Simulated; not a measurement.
### Question
Cu3Pt (Cu3Au type, space group No. 221) is relaxed with PBE (plane waves, PAW). What lattice parameters of the conventional cell result?

### Answer
a = 3.728 Å.

Space group Pm-3m (Cu3Au type). The workflow started from a Materials Project entry (that database holds measured and hypothetical structures alike); the Crystallography Open Database files this formula in space group No. 221, but the cells were not matched. Whether it is the stable phase at ambient conditions was not checked. Symmetry was held in the PBE relaxation; its stability against distortions is not shown here. The run is not spin-polarised. Scalar-relativistic: spin–orbit coupling is off unless named, which matters more the heavier the elements.

Potentials: the later of the program's two PAW sets.
